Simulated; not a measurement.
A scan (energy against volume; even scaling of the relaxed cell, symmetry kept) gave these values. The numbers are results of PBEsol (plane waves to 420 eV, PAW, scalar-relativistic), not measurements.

- Bulk modulus B₀ (third-order Birch-Murnaghan fit): 41.6 GPa
- Pressure derivative B₀′ (fit): 5.6
- Equilibrium volume of the fit: 27.52 Å³/atom

Question: Of these crystals, all scanned alike, which one is it?
(A) Ga(MoS₂)₄ (space group F-43m)
(B) SnSe (rock salt)
(C) hypothetical Ag (diamond)
(D) W (space group Pm-3n)

Answer: C, hypothetical Ag (diamond). The others have, for the bulk modulus: W 316 GPa, SnSe 55.7 GPa, Ga(MoS2)4 103 GPa

Ag was placed on the diamond prototype; in this space group it isn't among the measured cells at hand, so it is a hypothetical phase, unless it forms under other conditions; the measured ambient cells at hand have space group No. 225. All were relaxed with their symmetry unable to fall. Ga(MoS2)4 is run without spin polarisation. Spin-orbit coupling is left out. The relaxation of SnSe began in P3_121 and ended in this group. This is one of several known forms of SnSe; the measured ambient cells at hand have space group No. 62. This is one of several known forms of W; the measured ambient cells at hand have space group No. 229. W is run without spin polarisation.

(A scan under strain: stresses follow from slopes of the energy per volume, elastic moduli from its curvatures.)
